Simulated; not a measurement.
An input:

Input:
```yaml
crystal:
  lattice:
    - [2.5323207841, 0.0, 0.0]
    - [-1.266160392, 2.1930541295, 0.0]
    - [0.0, 0.0, 4.1329211929]
  atoms:
    - { symbol: Cu, position: [0.3333333333, 0.6666666667, 0.25] }
    - { symbol: Cu, position: [0.6666666667, 0.3333333333, 0.75] }
kpoints:
  mp_grid: { grid: [18, 18, 10] }
  band_path:
    path:
      - [[0.0, 0.0, 0.0], [0.5, 0.0, 0.0], [0.3333333333, 0.3333333333, 0.0], [0.0, 0.0, 0.0], [0.0, 0.0, 0.5], [0.5, 0.0, 0.5], [0.3333333333, 0.3333333333, 0.5], [0.0, 0.0, 0.5]]  # Γ-M-K-Γ-A-L-H-A
      - [[0.5, 0.0, 0.5], [0.5, 0.0, 0.0]]  # L-M
      - [[0.3333333333, 0.3333333333, 0.5], [0.3333333333, 0.3333333333, 0.0]]  # H-K
    npoints: 12
hamiltonian:
  xc: r2scan
  pseudopotentials: { paw: { folder: ./paw }, kind: paw }
scf:
  n_extra_bands: 8
  convergence: { dr2_threshold: 0.0000000001 }
  occupations: { method: gaussian, width: 0.1 }
checkpoint: { write: metal.run }
output:
  forces: true
  stress: true
  eigenvalues: true
  cutoff_correction: 700 eV
  dos:
    e_range: [-15.0, 12.0]
    de: 0.05
    nscf_kmesh: { grid: [28, 28, 15] }
    projected: { site_lists: { cell: [Cu] } }
```

How many symmetry operations and irreducible k-points will the run report?

24 operations, 222 of 3240 k-points.

With a cutoff of 500 eV, how many plane waves at Γ?

573.

It took roughly 50 core-seconds on shared server cores.

Space group P6_3/mmc (hcp (Mg type)). The first step of the workflow began from a Materials Project structure, measured or hypothetical; the Crystallography Open Database copy checked does not list it. It is not the phase usual at ambient conditions (space group No. 225). Symmetry was held in the r²SCAN relaxation; of distortions, only those at the zone centre were tested. No spin polarisation was allowed.

Potentials: the earlier of the program's two PAW sets. The files were generated under PBE; for other functionals the program regenerates the frozen cores, and for LDA and PBEsol the local potential too.

The program is a plane-wave DFT code.
